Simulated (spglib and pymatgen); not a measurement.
# ZnS structure problem

```cif
data_S18Zn18
_chemical_formula_sum 'Zn18 S18'
_space_group_name_H-M_alt 'P3m1'
_space_group_IT_number 156
_space_group_name_Hall 'P 3 -2"'
_cell_length_a 3.80650
_cell_length_b 3.80650
_cell_length_c 56.08026
_cell_angle_alpha 90.000
_cell_angle_beta 90.000
_cell_angle_gamma 120.000
loop_
_atom_site_label
_atom_site_type_symbol
_atom_site_symmetry_multiplicity
_atom_site_Wyckoff_symbol
_atom_site_fract_x
_atom_site_fract_y
_atom_site_fract_z
_atom_site_occupancy
Zn1 Zn 1 a 0.00000 0.00000 0.16670 1
Zn2 Zn 1 a 0.00000 0.00000 0.55560 1
Zn3 Zn 1 b 0.33333 0.66667 0.72220 1
Zn4 Zn 1 c 0.66667 0.33333 0.27780 1
Zn5 Zn 1 a 0.00000 0.00000 0.66670 1
Zn6 Zn 1 b 0.33333 0.66667 0.05560 1
Zn7 Zn 1 c 0.66667 0.33333 0.61110 1
Zn8 Zn 1 c 0.66667 0.33333 0.11120 1
Zn9 Zn 1 c 0.66667 0.33333 0.44450 1
Zn10 Zn 1 b 0.33333 0.66667 0.22230 1
Zn11 Zn 1 c 0.66667 0.33333 0.77780 1
Zn12 Zn 1 c 0.66667 0.33333 0.94450 1
Zn13 Zn 1 b 0.33333 0.66667 0.38890 1
Zn14 Zn 1 a 0.00000 0.00000 0.33340 1
Zn15 Zn 1 b 0.33333 0.66667 0.83340 1
Zn16 Zn 1 a 0.00000 0.00000 0.00010 1
Zn17 Zn 1 b 0.33333 0.66667 0.50010 1
Zn18 Zn 1 a 0.00000 0.00000 0.88890 1
S1 S 1 c 0.66667 0.33333 0.98610 1
S2 S 1 b 0.33333 0.66667 0.54160 1
S3 S 1 b 0.33333 0.66667 0.43050 1
S4 S 1 a 0.00000 0.00000 0.04160 1
S5 S 1 c 0.66667 0.33333 0.48610 1
S6 S 1 c 0.66667 0.33333 0.65280 1
S7 S 1 c 0.66667 0.33333 0.15270 1
S8 S 1 b 0.33333 0.66667 0.76380 1
S9 S 1 a 0.00000 0.00000 0.70830 1
S10 S 1 c 0.66667 0.33333 0.81940 1
S11 S 1 a 0.00000 0.00000 0.37500 1
S12 S 1 a 0.00000 0.00000 0.93050 1
S13 S 1 a 0.00000 0.00000 0.59710 1
S14 S 1 b 0.33333 0.66667 0.26390 1
S15 S 1 b 0.33333 0.66667 0.87500 1
S16 S 1 b 0.33333 0.66667 0.09720 1
S17 S 1 c 0.66667 0.33333 0.31940 1
S18 S 1 a 0.00000 0.00000 0.20830 1
```

**Question.** List the strongest reflections for Cu Kα radiation (λ = 1.54184 Å).

**Answer.** Simulated powder pattern, Cu Kα, λ = 1.54184 Å (kinematic, ideal powder, no thermal factors, no anomalous dispersion; the 30 strongest lines at most, above 1 %, up to 2θ = 90°):

```csv
2θ (°),I/Imax (%),hkl
27.47,23,(0 1 -1 3)+(1 0 -1 3)
27.80,8.3,(1 0 -1 4)+(0 1 -1 4)
28.22,9.8,(1 0 -1 5)+(0 1 -1 5)
28.65,60,(0 0 0 18)
28.72,100,(0 1 -1 6)+(1 0 -1 6)
29.30,9.0,(0 1 -1 7)+(1 0 -1 7)
29.95,7.1,(1 0 -1 8)+(0 1 -1 8)
30.68,20,(1 0 -1 9)+(0 1 -1 9)
31.48,3.4,(0 1 -1 10)+(1 0 -1 10)
33.26,16,(1 0 -1 12)+(0 1 -1 12)
43.62,6.1,(0 1 -1 21)+(1 0 -1 21)
46.32,3.4,(1 0 -1 23)+(0 1 -1 23)
47.71,41,(0 1 -1 24)+(1 0 -1 24)
47.79,73,(1 1 -2 0)
49.13,4.3,(1 0 -1 25)+(0 1 -1 25)
50.57,4.1,(1 0 -1 26)+(0 1 -1 26)
52.04,14,(1 0 -1 27)+(0 1 -1 27)
56.60,14,(1 0 -1 30)+(0 1 -1 30)
56.67,48,(1 1 -2 18)
56.71,14,(2 0 -2 6)+(0 2 -2 6)
69.83,12,(2 0 -2 24)+(0 2 -2 24)
73.32,4.9,(0 2 -2 27)+(2 0 -2 27)
77.06,5.1,(0 1 -1 42)+(1 0 -1 42)
77.15,5.2,(0 2 -2 30)+(2 0 -2 30)
77.25,10,(1 2 -3 6)+(2 1 -3 6)
79.51,4.2,(1 1 -2 36)
82.80,3.4,(1 0 -1 45)+(0 1 -1 45)
88.86,6.3,(1 0 -1 48)+(0 1 -1 48)
89.05,13,(1 2 -3 24)+(2 1 -3 24)
89.11,11,(3 0 -3 0)
```

Coordinates from mp-557026 of the Materials Project (computed, not measured). Analysis: spglib and pymatgen, 0.01 Å.
